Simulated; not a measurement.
BaO:
```yaml
crystal:
  lattice:
    - [0.00000, 2.77191, 2.77191]
    - [2.77191, 0.00000, 2.77191]
    - [2.77191, 2.77191, 0.00000]
  atoms:
    - { symbol: Ba, position: [0.00000, 0.00000, 0.00000] }
    - { symbol: O, position: [0.50000, 0.50000, 0.50000] }
```

Relaxed with r²SCAN. DFT-r²SCAN with PAW potentials gives a gap of 2.38 eV.

**Question.** What gap does HSE06 give on the same cell (PAW)?

**Answer.** 3.32 eV, 0.95 eV more. The hybrid was solved on a coarser mesh and at special points; its gap is the smallest among all of these.

| k | v1 r²SCAN | c1 r²SCAN | v1 HSE06 | c1 HSE06 |
|---|---|---|---|---|
| Γ | -0.47 | 4.18 | … | … |
| X | 0.00 | 2.38 | 0.00 | 3.32 |
| L | -1.48 | 5.35 | … | … |
| W | -0.22 | 4.92 | … | … |
| K | -0.15 | 3.77 | … | … |

**Question.** Top valence (v1) and lowest conduction level (c1) in eV from each method's valence maximum (which need not be a listed point): supply the withheld HSE06 values.

**Answer.** 
- Γ, v1 HSE06: -0.49
- Γ, c1 HSE06: 4.92
- K, v1 HSE06: -0.16
- K, c1 HSE06: 4.75
- L, v1 HSE06: -1.58
- L, c1 HSE06: 6.39
- W, v1 HSE06: -0.22
- W, c1 HSE06: 5.95

Cost on shared cores: the r²SCAN run (SCF on a 9×9×9 mesh, then bands and DOS) about 22 core-seconds (a rough figure), the HSE06 run (SCF on 6×6×6, then a few points) very roughly 2.8 core-minutes; the tasks are unlike.

Space group Fm-3m (rock salt). The r²SCAN relaxation kept the symmetry of its start; phonons on a q-mesh show no instability. Scalar-relativistic: spin–orbit coupling is off unless named, which matters more the heavier the elements.

Potentials: the later of the program's two PAW sets.
